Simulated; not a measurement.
Co₃O₄:
```yaml
crystal:
  lattice:
    - [0.00000, 4.02085, 4.02085]
    - [4.02085, 0.00000, 4.02085]
    - [4.02085, 4.02085, 0.00000]
  atoms:
    - { symbol: Co, position: [0.37500, 0.87500, 0.87500] }
    - { symbol: Co, position: [0.87500, 0.87500, 0.87500] }
    - { symbol: Co, position: [0.87500, 0.87500, 0.37500] }
    - { symbol: Co, position: [0.87500, 0.37500, 0.87500] }
    - { symbol: Co, position: [0.25000, 0.25000, 0.25000] }
    - { symbol: Co, position: [0.50000, 0.50000, 0.50000] }
    - { symbol: O, position: [0.63830, 0.63830, 0.08510] }
    - { symbol: O, position: [0.11170, 0.66490, 0.11170] }
    - { symbol: O, position: [0.08510, 0.63830, 0.63830] }
    - { symbol: O, position: [0.11170, 0.11170, 0.11170] }
    - { symbol: O, position: [0.63830, 0.08510, 0.63830] }
    - { symbol: O, position: [0.11170, 0.11170, 0.66490] }
    - { symbol: O, position: [0.63830, 0.63830, 0.63830] }
    - { symbol: O, position: [0.66490, 0.11170, 0.11170] }
```
The run is spin-polarised; directions of the spins, atom by atom: 0 0 0 0 ↓ ↑ 0 0 0 0 0 0 0 0.

Relaxed with r²SCAN. Special points in fractions of this cell's reciprocal vectors: Γ (0.000, 0.000, 0.000); X (0.500, 0.000, 0.500); U (0.625, 0.250, 0.625); K (0.375, 0.375, 0.750); L (0.500, 0.500, 0.500); W (0.500, 0.250, 0.750).

Q: List the band energies nearest the valence-band maximum at these points for r²SCAN in a plane-wave PAW code.

A: In eV from the valence-band maximum; about four levels below and three above (degenerate sets whole), none deeper than 8.9 eV; points with the same levels are listed once.

```csv
k,below,above
Γ ↑,-0.67 -0.67 -0.67 -0.42 -0.42,1.91 1.91 1.91
X ↑,-0.29 -0.28 -0.28 0.00,1.09 1.49 1.49
U ↑,-0.43 -0.34 -0.18 -0.05,1.27 1.64 1.64
L ↑,-0.64 -0.48 -0.13 -0.13,1.73 1.73 2.01
W ↑,-0.46 -0.40 -0.12 -0.06,1.28 1.49 1.87 1.88
```

Space group Fd-3m. The workflow started from a Materials Project entry (that database holds measured and hypothetical structures alike); the Crystallography Open Database files this formula in space group No. 227, but the cells were not matched. Whether it is the stable phase at ambient conditions was not checked. Symmetry was held in the r²SCAN relaxation, as lowered by the spin order; its stability against distortions is not shown here. Magnetic state: antiferromagnetic, chosen from 2 collinear starts compared on coarse meshes (ties went to the first, and starts can fall back to one state), not a proven ground state. Other orbital occupations within this spin state were not tried. No Hubbard U is applied. Point labels and valley counts follow the cell and symmetry of the run, lower than the named group.

Potentials: the later of the program's two PAW sets.
